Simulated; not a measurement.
Consider the following.

LaB$_{2}$:
Space group I4/mmm (No. 139); a = 3.9749 Å, b = 3.9749 Å, c = 6.8968 Å, α = 90.00°, β = 90.00°, γ = 90.00°

```tsv
atom	site	symmetry	x	y	z
La	2a	4/mmm	0.0000	0.0000	0.0000
B	4e	4mm	0.0000	0.0000	0.3878
```
(The calculation used a cell of 3 atoms; values per cell refer to that cell.)

This is the PBEsol-relaxed structure.

**Question.** All from PBEsol in a plane-wave PAW code, unless another level is named. Estimate the bulk modulus (Birch–Murnaghan fit).

**Answer.** 67.5 GPa.

**Question.** Give the highest zone-centre frequency.

**Answer.** 32.08 THz.

The start of the workflow was typed in or built on a structure type; neither database checked (COD, Materials Project) lists it. Its standing as an ambient phase is unchecked. The cell was relaxed with PBEsol under the symmetry of its start; its stability against distortions is not shown here. Its formation energy is positive at this level, so the cell may be metastable or incomplete. As this level gives no gap, phonon frequencies hold no LO–TO term and depend on the k-mesh and smearing (Fermi–Dirac, 0.1 eV here). Spin–orbit coupling is left out wherever it is not named.

Potentials: the earlier of the program's two PAW sets. The files were generated under PBE; for other functionals the program regenerates the frozen cores, and for LDA and PBEsol the local potential too.
